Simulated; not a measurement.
CdTe (rock salt), conventional cell a = 5.999 Å, b = 5.999 Å, c = 5.999 Å, α = 90.00°, β = 90.00°, γ = 90.00°. The calculation uses the primitive cell of 2 atoms, to which meshes and values per cell refer.

Trigonal deformation path: ratio = (stretch along [111]) / (stretch normal to [111]), with the cubic cell at 1. The volume and the fractional atomic positions are held.

These are PBEsol (plane waves to 420 eV, PAW, scalar-relativistic) values and carry that method's errors. E is the zero-smearing estimate. Meshes differ from point to point; differences under 0.01 eV/atom mean nothing. k meshes: 12×12×12, 13×13×13, 14×14×14. CdTe was relaxed with its symmetry unable to fall. Spin-orbit coupling is left out, though Te is heavy. This is one of several known forms of CdTe; the measured ambient cells at hand have space group No. 216. The zero of ΔE is the cubic cell at ratio 1.

**Question.** Estimate the ΔE (eV/atom) for ratio = 0.554, 0.783, 1.011, 1.069, 1.183, 1.240.

**Answer.** 
```csv
ratio,ΔE (eV/atom)
0.554,0.35
0.783,0.11
1.011,0.00
1.069,0.01
1.183,0.06
1.240,0.10
```

(A scan under strain: stresses follow from slopes of the energy per volume, elastic moduli from its curvatures.)
